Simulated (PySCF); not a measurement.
A molecule has these computed properties:

```
Property                                                                                             Result
-----------------------------------------------------------------------------------------------  ----------
orbital gap (PBE/def2-TZVP, PySCF; gas phase, geometry B3LYP-D3(BJ)/def2-SVP)                       5.34 eV
highest occupied level (PBE/def2-TZVP, PySCF; gas phase, geometry B3LYP-D3(BJ)/def2-SVP)           -6.96 eV
mean static polarisability (PBE/def2-TZVP, PySCF; gas phase, geometry B3LYP-D3(BJ)/def2-SVP)     46.0 bohr³
mean static polarisability (M06-2X/def2-TZVP, PySCF; gas phase, geometry B3LYP-D3(BJ)/def2-SVP)  44.1 bohr³
dipole moment (PBE/def2-TZVP, PySCF; gas phase, geometry B3LYP-D3(BJ)/def2-SVP)                      2.34 D
dipole moment (M06-2X/def2-TZVP, PySCF; gas phase, geometry B3LYP-D3(BJ)/def2-SVP)                   2.62 D
highest occupied level (M06-2X/def2-TZVP, PySCF; gas phase, geometry B3LYP-D3(BJ)/def2-SVP)        -9.42 eV
orbital gap (M06-2X/def2-TZVP, PySCF; gas phase, geometry B3LYP-D3(BJ)/def2-SVP)                    9.78 eV
```

### Question
To which candidate do these values belong?
(A) C2H6ClNSe (SMILES CN(C)[Se]Cl)
(B) C4H4F2 (SMILES FC1(F)C=CC1)
(C) C4H4F2O2 (SMILES CC1=COC(F)(F)O1)
(D) C5H4F2O (SMILES C=C=COC=C(F)F)

### Answer
B, C4H4F2 (SMILES FC1(F)C=CC1). The others differ: C2H6ClNSe (SMILES CN(C)[Se]Cl) has orbital gap 2.61 eV (PBE/def2-TZVP, PySCF) and highest occupied level -5.39 eV (PBE/def2-TZVP, PySCF); C5H4F2O (SMILES C=C=COC=C(F)F) has orbital gap 3.76 eV (PBE/def2-TZVP, PySCF; gas phase, geometry PBE0-D3(BJ)/def2-SVP) and highest occupied level -5.32 eV (PBE/def2-TZVP, PySCF; gas phase, geometry PBE0-D3(BJ)/def2-SVP); C4H4F2O2 (SMILES CC1=COC(F)(F)O1) has dipole moment 3.26 D (PBE/def2-TZVP, PySCF; gas phase, geometry PBE0-D3(BJ)/def2-SVP) and highest occupied level -5.51 eV (PBE/def2-TZVP, PySCF; gas phase, geometry PBE0-D3(BJ)/def2-SVP).
